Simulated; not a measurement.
## How far is this PN from the hull?

The calculation used DFT PBE, scalar-relativistic, plane waves, PAW. Settings: cutoff 420 eV, Γ-centred meshes spaced at most about 0.3 Å⁻¹, and about 0.25 Å⁻¹ or finer for metals (2π included), Gaussian smearing. No spin polarisation.

Formation energies are uncorrected and refer to the elements' standard structures at the same level (N₂ as a molecule). The references include black phosphorus.

All energies are static (0 K, no zero-point motion). The reference form of P is held partly by dispersion forces, which this level lacks.

The competitors are the elements and 1 reference phase of this chemical system (from databases or known types: P3N5), relaxed at the same level; other known phases may be missing.

The candidate was reached from: 3-, 4-connected net, elements by coordination.

```cif
data_structure
_symmetry_space_group_name_H-M 'P 1'
_symmetry_Int_Tables_number 1
_cell_length_a 6.4638
_cell_length_b 6.4638
_cell_length_c 6.4638
_cell_angle_alpha 94.319
_cell_angle_beta 94.319
_cell_angle_gamma 148.144
_cell_volume 137.06
loop_
_atom_site_label
_atom_site_type_symbol
_atom_site_fract_x
_atom_site_fract_y
_atom_site_fract_z
_atom_site_occupancy
P1 P 0.61133 0.61133 0.22267 1
P2 P 0.38866 0.38866 0.77733 1
P3 P 0.36134 0.63867 0.50000 1
P4 P 0.13867 0.86133 0.50000 1
N1 N 0.81004 0.81004 0.00000 1
N2 N 0.56004 0.06004 0.50000 1
N3 N 0.18996 0.18996 0.00000 1
N4 N 0.93996 0.43996 0.50000 1
```

The lowest competing mixture at this composition:

```tsv
phase	space group	source	share of atoms	ΔE_f (eV/atom)
P	-	element	0.2000	-0.0005
P3N5	C2/c (No. 15)	Materials Project	0.8000	-0.258
```

The lowest database cell of P (-0.0005) lies slightly below the reference, hence the non-zero entry.

**Question.** What are the hull's energy here, the candidate's formation energy and its margin?

**Answer.** The hull lies at -0.207 eV/atom, the weighted sum of the last column. The candidate has 0.661 eV/atom, which is 0.87 eV/atom above it. The candidate matches no cell in the subsets of the Crystallography Open Database and the Materials Project at hand. A phase this far over the hull is unlikely to be made. It holds N–N pairs (shortest 1.35 Å).
